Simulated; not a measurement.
A starting guess for the Hofmann framework Zn(pyrazine)[Pt(CN)₄], C₈H₄N₆PtZn:

```yaml
crystal:
  lattice:
    - [7.24000, 0.00000, 0.00000]
    - [0.00000, 7.46705, 0.00000]
    - [0.00000, 0.00000, 7.46705]
  atoms:
    - { symbol: Zn, position: [0.00000, 0.00000, 0.00000] }
    - { symbol: Pt, position: [0.00000, 0.50000, 0.50000] }
    - { symbol: N, position: [0.00000, 0.20170, 0.20170] }
    - { symbol: C, position: [0.00000, 0.31155, 0.31155] }
    - { symbol: N, position: [0.00000, 0.20170, 0.79829] }
    - { symbol: C, position: [0.00000, 0.31155, 0.68845] }
    - { symbol: N, position: [0.00000, 0.79829, 0.20170] }
    - { symbol: C, position: [0.00000, 0.68845, 0.31155] }
    - { symbol: N, position: [0.00000, 0.79829, 0.79829] }
    - { symbol: C, position: [0.00000, 0.68845, 0.68845] }
    - { symbol: N, position: [0.69337, 0.00000, 0.00000] }
    - { symbol: N, position: [0.30663, 0.00000, 0.00000] }
    - { symbol: C, position: [0.59669, 0.15267, 0.00000] }
    - { symbol: H, position: [0.67127, 0.27722, 0.00000] }
    - { symbol: C, position: [0.59669, 0.84733, 0.00000] }
    - { symbol: H, position: [0.67127, 0.72278, 0.00000] }
    - { symbol: C, position: [0.40331, 0.15267, 0.00000] }
    - { symbol: H, position: [0.32873, 0.27722, 0.00000] }
    - { symbol: C, position: [0.40331, 0.84733, 0.00000] }
    - { symbol: H, position: [0.32873, 0.72278, 0.00000] }
```

### Question
What pressure and largest force component does the unnamed program at the PBE+D3(BJ) level (PAW) find here?

### Answer
0.1 GPa and 0.63 eV/Å.

### Question
Cell and atoms are relaxed under the start's symmetry. What changes?

### Answer
The volume shrinks by 1.3 % and the energy changes by -3 meV/atom; space group Pmmm. Structure at the end of this first relaxation, on a 4×4×4 k-mesh:
```yaml
crystal:
  lattice:
    - [7.19088, 0.00000, 0.00000]
    - [0.00000, 7.46983, 0.00000]
    - [0.00000, 0.00000, 7.41483]
  atoms:
    - { symbol: Zn, position: [0.00000, 0.00000, 0.00000] }
    - { symbol: Pt, position: [0.00000, 0.50000, 0.50000] }
    - { symbol: N, position: [0.00000, 0.20273, 0.19970] }
    - { symbol: C, position: [0.00000, 0.31259, 0.31141] }
    - { symbol: N, position: [0.00000, 0.20273, 0.80030] }
    - { symbol: C, position: [0.00000, 0.31259, 0.68859] }
    - { symbol: N, position: [0.00000, 0.79727, 0.19970] }
    - { symbol: C, position: [0.00000, 0.68741, 0.31141] }
    - { symbol: N, position: [0.00000, 0.79727, 0.80030] }
    - { symbol: C, position: [0.00000, 0.68741, 0.68859] }
    - { symbol: N, position: [0.69251, 0.00000, 0.00000] }
    - { symbol: N, position: [0.30749, 0.00000, 0.00000] }
    - { symbol: C, position: [0.59681, 0.15362, 0.00000] }
    - { symbol: H, position: [0.67781, 0.27696, 0.00000] }
    - { symbol: C, position: [0.59681, 0.84638, 0.00000] }
    - { symbol: H, position: [0.67781, 0.72304, 0.00000] }
    - { symbol: C, position: [0.40319, 0.15362, 0.00000] }
    - { symbol: H, position: [0.32219, 0.27696, 0.00000] }
    - { symbol: C, position: [0.40319, 0.84638, 0.00000] }
    - { symbol: H, position: [0.32219, 0.72304, 0.00000] }
```

The cell is a constructed one: a structure type filled with these elements; neither database checked (COD, Materials Project) lists it. Its standing as an ambient phase is unchecked. Symmetry was held in the PBE+D3(BJ) relaxation; its stability against distortions is not shown here. The run is not spin-polarised. Spin–orbit coupling is left out wherever it is not named.

Potentials: the later of the program's two PAW sets.
